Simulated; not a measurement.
# CdNi$_{3}$: course of a relaxation

Level of theory: DFT PBEsol, scalar-relativistic, plane waves, PAW. (420 eV cutoff, 12×12×12 k-mesh, Gaussian smearing of 0.10 eV, collinear spin)

What was changed in Ni3Sn: Sn → Cd on all its sites, cell and atoms relaxed.

Command:

```bash
dft run input.yaml --threads 1 --pin off --max-ram 2560MiB --backend cpu --events-out ev --progress --plain --runs-dir out
```

Input:

```yaml
crystal:
  lattice:
    - [0.0, 2.9424134148, 2.9424134148]
    - [2.9424134148, 0.0, 2.9424134148]
    - [2.9424134148, 2.9424134148, 0.0]
  atoms:
    - { symbol: Ni, position: [0.5, 0.5, 0.5], spin: 0.4 }
    - { symbol: Ni, position: [0.25, 0.25, 0.25], spin: 0.18 }
    - { symbol: Ni, position: [0.75, 0.75, 0.75], spin: 0.18 }
    - { symbol: Cd, position: [0.0, 0.0, 0.0] }
basis:
  ecutwfc: 420
kpoints:
  mp_grid: { grid: [12, 12, 12] }
hamiltonian:
  xc: pbesol
scf:
  occupations: { method: gaussian, width: 0.1 }
output:
  forces: true
  stress: true
  eigenvalues: true
  populations: true
magnetization:
  spin_polarized: true
relax:
  adjacent_minimum: "off"
  f_tol: 0.01
  max_steps: 60
  cell: { stress_tol: 0.1 }
```

F is the free energy. Steps run on the plane waves of an earlier cell, but the last one, and at times one on the way, on a freshly chosen basis, so a repeated geometry can differ a little in energy.

Steps:

| step | F − F(1) (eV) | largest force component (eV/Å) | V (Å³/atom) | P (GPa) |
| --- | --- | --- | --- | --- |
| 1 | 0.0000 | 0.000 | 12.737 | -4.89 |
| 2 | -0.0233 | 0.000 | 12.437 | -1.12 |
| 3 | -0.0246 | 0.000 | 12.349 | 0.07 |
| 4 | -0.0240 | 0.000 | 12.349 | 0.09 |

Relaxed structure:

```
CELL_PARAMETERS angstrom
0.00000 2.91223 2.91223
2.91223 0.00000 2.91223
2.91223 2.91223 0.00000
ATOMIC_POSITIONS crystal
Ni 0.50000 0.50000 0.50000
Ni 0.25000 0.25000 0.25000
Ni 0.75000 0.75000 0.75000
Cd 0.00000 0.00000 0.00000
```

The structure is cubic, space group Fm-3m (No. 225). Conventional cell: a = 5.824 Å, b = 5.824 Å, c = 5.824 Å, α = 90.00°, β = 90.00°, γ = 90.00°. Ni (site symmetry m-3m) has 8 Ni at 2.52 Å as nearest neighbours. Ni (site symmetry -43m) has 4 Ni at 2.52 Å and 4 Cd at 2.52 Å as nearest neighbours. Around Cd (site symmetry m-3m) lie 8 Ni at 2.52 Å.

The run converged. The run took 110 s on 1 thread of Arm Neoverse V1 (shared host), peak memory 0.54 GiB.